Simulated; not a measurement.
BaF$_{2}$ (fluorite, Fm-3m) under volume change, DFT-PBE with PAW potentials, scaled uniformly.

| V (Å³/atom) | E − E(relaxed) (meV/atom) | P (GPa) | gap on the k-mesh (eV) |
|---|---|---|---|
| 18.481 | (withheld) | (withheld) | (withheld) |
| 19.090 | 14.0 | 3.87 | 7.01 |
| 19.700 | 3.3 | 1.77 | 6.87 |
| 20.309 | 0.0 | 0.00 | 6.73 |
| 20.918 | 2.9 | -1.48 | 6.60 |
| 21.527 | (withheld) | (withheld) | (withheld) |
| 22.137 | 23.4 | -3.79 | 6.35 |

Problem. Fill in the missing entries.

Solution. 
- 18.481, E − E(relaxed) (meV/atom): 33.3
- 18.481, P (GPa): 6.37
- 18.481, gap on the k-mesh (eV): 7.15
- 21.527, E − E(relaxed) (meV/atom): 11.0
- 21.527, P (GPa): -2.74
- 21.527, gap on the k-mesh (eV): 6.47

Problem. What does a third-order Birch–Murnaghan fit give for V₀, B₀ and B′?

Solution. V₀ = 20.31 Å³/atom, B₀ = 53.9 GPa, B′ = 4.7.

Problem. How does the gap respond to pressure near equilibrium?

Solution. dE_g/d ln V ≈ -4.4 eV, so dE_g/dP = −(dE_g/d ln V)/B₀ ≈ 82 meV/GPa (for the gap sampled on this mesh).

The cell was relaxed with PBE under the symmetry of its start. Spin–orbit coupling is left out wherever it is not named.

Potentials: the later of the program's two PAW sets.
